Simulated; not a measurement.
FeSi:
```
FeSi
1.0
    2.75906     0.00000     0.00000
    0.00000     2.75906     0.00000
    0.00000     0.00000     2.75906
Fe Si
1 1
Cartesian
  0.00000   0.00000   0.00000
  1.37953   1.37953   1.37953
```

Relaxed with PBE. Special points in fractions of this cell's reciprocal vectors: Γ (0.000, 0.000, 0.000); X (0.000, 0.500, 0.000); M (0.500, 0.500, 0.000); R (0.500, 0.500, 0.500).

Problem. List the band energies nearest the Fermi level at these points for PBE in a plane-wave PAW code.

Solution. In eV from the Fermi level; about four levels below and three above (degenerate sets whole), none deeper than 8.9 eV; points with the same levels are listed once.

```csv
k,below,above
Γ,-3.83 -3.83 -0.86 -0.86 -0.86,3.23 3.23 3.23
X,-2.90 -2.41 -2.41 -0.67,0.35 6.54 8.69 8.69
M,-5.18 -5.18 -3.87 -1.85 -1.85,0.03 2.36 2.76
R,-6.05 -6.05 -6.05 -1.53,0.08 0.08 1.60 1.60 1.60
```

Space group Pm-3m (CsCl type). A made-up cell: these elements were put on the sites of a structure type; neither database checked (COD, Materials Project) lists it. COD files the formula under space group No. 198, so this cell is another polymorph or a model. Whether it is the stable phase at ambient conditions was not checked. Symmetry was held in the PBE relaxation; whether a distortion lowers the energy is not shown. The workflow began spin-polarised and lost its moments. The cell computed holds one magnetic atom, so no antiferromagnetic order was within reach.

Potentials: the later of the program's two PAW sets.
